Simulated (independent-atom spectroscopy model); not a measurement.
# Angle-resolved photoemission from 0.37 nm SnO₂ on GaN

Calculated: angle-resolved photoelectron peak ratio of a uniform film on a substrate, with effective attenuation lengths from TPP-2M inelastic mean free paths (nominal band gaps) corrected for elastic scattering by the single-scattering albedo, Dirac-Hartree-Slater cross sections, magic-angle geometry in the dipole approximation. Angles are from the surface normal. Film SnO₂ (6.31 g/cm³) on GaN (6.15 g/cm³), photon energy 1486.7 eV, peaks Sn 3d5/2 (film) and Ga 2p3/2 (substrate).

Attenuation lengths: 1.54 nm for the film peak in the film, 0.714 nm for the substrate peak in the film and 0.707 nm in the substrate.

The ratio is R = R∞·[1 − exp(−d/(L_f cos θ))]/exp(−d/(L_s cos θ)), with L_f and L_s the first two lengths and R∞ = 0.8440 the ratio of the bulk signals, which holds the third.

```
emission angle (°)  film/substrate ratio
                 0                 0.303
                10                 0.310
                20                 0.331
                30                 0.373
                40                 0.448
                45                 0.507
                50                 0.591
                55                 0.714
```
